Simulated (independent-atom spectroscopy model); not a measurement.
**X-ray reflectivity of Al₂O₃ / MgO**

Model calculation of the specular X-ray reflectivity by Parratt recursion with Névot-Croce roughness and Henke factors; no beam divergence or background; θ is the grazing angle of incidence, not 2θ. Photon energy 6930.3 eV; layers from the top.

```
layer  density (g/cm³)  thickness (nm)  roughness of its top (nm)
Al₂O₃             3.56            7.53                       0.18
  MgO             3.58       substrate                       0.32
```

| θ (°) | log₁₀ R |
| --- | --- |
| 0.1 | 0.00 |
| 0.15 | -0.01 |
| 0.2 | -0.01 |
| 0.25 | -0.02 |
| 0.3 | -0.04 |
| 0.35 | -0.78 |
| 0.4 | -1.25 |
| 0.45 | -1.56 |
| 0.5 | -1.81 |
| 0.55 | -2.01 |
| 0.6 | -2.18 |
| 0.65 | -2.34 |
| 0.7 | -2.48 |
| 0.75 | -2.61 |
| 0.8 | -2.74 |
| 0.85 | -2.86 |
| 0.9 | -2.98 |
| 0.95 | -3.08 |
| 1 | -3.19 |
| 1.05 | -3.28 |
| 1.1 | -3.37 |
| 1.15 | -3.44 |
| 1.2 | -3.52 |
| 1.25 | -3.59 |
| 1.3 | -3.65 |
| 1.35 | -3.72 |
| 1.4 | -3.79 |
| 1.45 | -3.86 |
| 1.5 | -3.92 |
| 1.55 | -3.99 |
| 1.6 | -4.06 |
| 1.65 | -4.12 |
| 1.7 | -4.18 |
| 1.75 | -4.23 |
| 1.8 | -4.28 |
| 1.85 | -4.33 |
| 1.9 | -4.38 |
| 1.95 | -4.42 |
| 2 | -4.47 |
| 2.05 | -4.51 |
| 2.1 | -4.56 |
| 2.15 | -4.61 |
| 2.2 | -4.66 |
| 2.25 | -4.71 |
| 2.3 | -4.76 |
| 2.35 | -4.80 |
| 2.4 | -4.84 |
| 2.45 | -4.88 |
| 2.5 | -4.92 |
| 2.55 | -4.96 |

The reflectivity stays below one half from 0.35° on. Away from its ends the grid shows no minima deeper than 0.02 in log₁₀ R, and log₁₀ R is -5.0 at 2.55°.
